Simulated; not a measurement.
Monolayer Ti$_{2}$F$_{2}$N (M2XT2 MXene (fcc sites)-type, P-3m1 in the vacuum cell, 5 atoms) under equal strain ε along x and y, atoms relaxed, the unnamed program at the PBE level (PAW). Strained cells keep size and symmetry, so buckling is not allowed; words on stability below refer to the unstrained layer.

```tsv
ε (%)	tension xx (N/m)
-4	-8.32
-2	?
0	0.00
2	4.37
4	8.18
```

**Question.** Fit the shown tensions and predict the withheld one.

**Answer.** A parabola gives σ = 0.11 + 207.2ε + (-103)ε² N/m, whose slope estimates C11 + C12. At ε = -0.02 that is -4.08 N/m. The run itself gave -3.48 N/m, so the tension does not follow one smooth parabola over this range, and the fitted slope is only a rough estimate of C11 + C12.

The layer was typed in or built on a layer type; whether it exists free-standing was not checked. The PBE relaxation kept the symmetry of its start; whether a distortion lowers the energy is not shown. The workflow began spin-polarised and lost its moments.

Potentials: the later of the program's two PAW sets.
